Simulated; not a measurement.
A starting guess for GaO:

```
CELL_PARAMETERS angstrom
      3.12000     0.00000     0.00000
     -1.56000     2.70200     0.00000
      0.00000     0.00000    13.90000
ATOMIC_POSITIONS crystal
  Ga 0.33333 0.66667 0.16150
  Ga 0.66667 0.33333 0.66150
  Ga 0.66667 0.33333 0.83850
  Ga 0.33333 0.66667 0.33850
  O  0.33333 0.66667 0.61110
  O  0.66667 0.33333 0.11110
  O  0.66667 0.33333 0.38890
  O  0.33333 0.66667 0.88890
```

What pressure and largest force component does r²SCAN+D4 (plane waves, PAW) find here?

-5.5 GPa and 0.37 eV/Å.

Cell and atoms are relaxed under the start's symmetry. What changes?

The volume shrinks by 13.2 % and the energy changes by -32 meV/atom; space group P6_3/mmc. Structure at the end of this first relaxation, on a coarse k-mesh:
```
CELL_PARAMETERS angstrom
      3.07557     0.00000     0.00000
     -1.53779     2.66353     0.00000
      0.00000     0.00000    12.41427
ATOMIC_POSITIONS crystal
  Ga 0.33333 0.66667 0.15045
  Ga 0.66667 0.33333 0.65045
  Ga 0.66667 0.33333 0.84955
  Ga 0.33333 0.66667 0.34955
  O  0.33333 0.66667 0.59474
  O  0.66667 0.33333 0.09474
  O  0.66667 0.33333 0.40526
  O  0.33333 0.66667 0.90526
```

The start of the workflow was typed in or built on a structure type; neither database checked (COD, Materials Project) lists it. Its standing as an ambient phase is unchecked. Symmetry was held in the r²SCAN+D4 relaxation; whether a distortion lowers the energy is not shown.

Potentials: the earlier of the program's two PAW sets. The files were generated under PBE; for other functionals the program regenerates the frozen cores, and for LDA and PBEsol the local potential too.
